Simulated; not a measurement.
## CdS with Se replacing S: gradients before and after relaxing the atoms

Start: a supercell of CdS (zinc blende type, F-43m) built from a structure deposited in the COD, with all atoms left at the host's positions.

Space group F-43m (No. 216); a = 17.4990 Å.

```csv
site,Wyckoff,site symmetry,x,y,z
Cd1,16e,.3m,0.4167,0.0833,0.4167
Cd3,24g,2.mm,0.7500,0.0833,0.7500
Cd5,48h,..m,0.7500,0.9167,0.5833
Cd14,4d,-43m,0.7500,0.7500,0.7500
Cd18,16e,.3m,0.0833,0.5833,0.9167
Se,4a,-43m,0.5000,0.0000,0.5000
S29,48h,..m,0.6667,0.0000,0.6667
S32,16e,.3m,0.8333,0.8333,0.6667
S36,16e,.3m,0.1667,0.6667,0.8333
S42,24f,2.mm,0.0000,0.6667,0.0000
```

One atom of each set is listed; the run and its k-mesh use a cell of 54 atoms with edges of 12.37, 12.37, 12.37 Å.

Computed with an electronic-structure code: DFT, PBE, plane waves and PAW, scalar-relativistic, 420 eV cutoff, Γ-centred 2×2×2 k-points, Fermi–Dirac smearing 0.01 eV.

The largest force at the start is 0.67 eV/Å. Relaxing the ions at fixed cell moves them by 0.083 Å at most (atom 2, Cd) and 0.025 Å rms.

```tsv
site	moved (Å)	first shell before	first shell after	V_zz before (10²¹ V/m²)	η before
Cd1	0.083	1 Se at 2.53 Å, 3 S at 2.53 Å	3 S at 2.52 Å, 1 Se at 2.61 Å	-1.39	0.00
Cd3	0.005	4 S at 2.53 Å	4 S at 2.52 Å	-0.034	0.43
Cd5	0.003	4 S at 2.53 Å	4 S at 2.52 Å	-0.008	0.90
Cd18	0.001	4 S at 2.53 Å	4 S at 2.52–2.53 Å	-0.005	0.00
Se	0.000	4 Cd at 2.53 Å	4 Cd at 2.61 Å	0.00	–
S29	0.019	4 Cd at 2.53 Å	4 Cd at 2.52 Å	-0.13	0.14
S32	0.001	4 Cd at 2.53 Å	4 Cd at 2.52 Å	<0.005	–
S36	0.001	4 Cd at 2.53 Å	4 Cd at 2.52–2.53 Å	0.004	0.00
```

(1) What are V_zz and η after the relaxation?

Answers

(1) 

| site | V_zz after | η after | change of V_zz |
| --- | --- | --- | --- |
| Cd1 | 1.17 | 0.00 | +2.56 |
| Cd3 | -0.30 | 0.63 | -0.27 |
| Cd5 | 0.16 | 0.11 | +0.17 |
| Cd18 | 0.056 | 0.00 | +0.06 |
| Se | 0.00 | – | 0.00 |
| S29 | -0.59 | 0.62 | -0.46 |
| S32 | 0.072 | 0.00 | +0.07 |
| S36 | 0.081 | 0.00 | +0.08 |

The largest change of V_zz along a kept axis is on Cd1, from -1.39 to 1.17. Where |V_zz| stays above 0.1 and the axes keep their order, η moves most on S29, from 0.14 to 0.62. V_zz changes sign on Cd1 (same axis). Other sites with |V_zz| of 0.02 or less aren't listed.

The defect repeats with the cell of 54 atoms, so it feels its images: sites between two images don't show the values beside a lone defect, and zeros or small values of η there can come from the images' arrangement. Without spin–orbit coupling (the program notes it for Cd) the gradients can shift by some per cent, and by up to a factor of two, as the program warns.
Before: The neighbours have not yet relaxed around the defect (largest force 0.67 eV/Å), so a real crystal will differ.
After: The relaxation keeps the site symmetry -43m of the start, so the impurity can't leave its site; a start off the site could end lower.

Of two timed runs behind this (inputs of 54 atoms), the shorter took 62 s of wall time and the longer 2.5 min, on 4 threads of Arm Neoverse V2. Launch command: `dft run input.yaml --threads 4 --pin off --max-ram 8192MiB --backend cpu --events-out ev --progress --plain --runs-dir out`. The machines were shared, and the program was a development build.
